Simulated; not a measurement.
From the elastic tensor of TaMo$_{2}$ to moduli and sound speeds

All numbers below come from an electronic-structure code, DFT PBE, scalar-relativistic, plane waves, PAW. Cutoff 420 eV, 16×16×16 k-points (Γ-centred), Gaussian smearing of 0.10 eV. No spin polarisation.

Space group I4/mmm (No. 139), tetragonal, a = 3.201 Å, c = 9.661 Å. Around Ta lie 8 Mo at 2.80 Å, 2 Mo at 3.18 Å and 4 Ta at 3.20 Å; around Mo lie 4 Mo at 2.74 Å, 4 Ta at 2.80 Å, 1 Ta at 3.18 Å and 5 Mo at 3.20–3.29 Å.

The structure comes from a proposed guess, relaxed at this level; another structure or a mixture of phases may lie lower. In a metal, frequencies and elastic constants depend on the k mesh and the smearing, soft modes and shear constants most. Spin–orbit coupling is left out, which matters for heavy elements.

Relaxed-ion constants (GPa, on the Cartesian axes of the calculation):
C11 = 432.1, C12 = 143.5, C13 = 153.3, C22 = 432.1, C23 = 153.3, C33 = 415.2, C44 = 102.7, C55 = 102.7, C66 = 96.9 GPa; the others vanish.

Density 12.507 g/cm³; 3 atoms in 49.50 Å³.

With S = C⁻¹: B_V = (C11+C22+C33+2(C12+C13+C23))/9, G_V = (C11+C22+C33−C12−C13−C23+3(C44+C55+C66))/15, 1/B_R = S11+S22+S33+2(S12+S13+S23), 15/G_R = 4(S11+S22+S33−S12−S13−S23)+3(S44+S55+S66); Hill is their mean. Then v_l = √((B+4G/3)/ρ), v_t = √(G/ρ), v_m = [(2/v_t³+1/v_l³)/3]^(−1/3) and Θ = (ħ/k_B)·v_m·(6π²n/V)^(1/3) for n atoms in the volume V; E = 9BG/(3B+G), ν = (3B−2G)/(2(3B+G)) and A^U = 5G_V/G_R + B_V/B_R − 6.

| Quantity | Value |
| --- | --- |
| Bulk modulus, Voigt / Reuss / Hill | 242.2 / 242.2 / 242.2 GPa |
| Shear modulus, Voigt / Reuss / Hill | 115.8 / 112.9 / 114.3 GPa |
| Young's modulus | 296 GPa |
| Poisson ratio | 0.296 |
| Pugh ratio B/G | 2.12 (over 1.75, the rule of thumb for ductile) |
| Universal anisotropy index | 0.13 |
| Longitudinal and transverse sound speeds | 5617 and 3023 m/s |
| Debye temperature from the mean sound speed | 395 K |

The PBE elastic-constant run behind this (3 atoms in its input) took 26 min of wall time on one thread of Arm Neoverse V2, with a peak memory of 1.3 GiB. Launch command: `dft run input.yaml --threads 1 --pin off --max-ram 2560MiB --backend cpu --events-out ev --progress --plain --runs-dir out`. The host was shared with other jobs. The program was a development build.
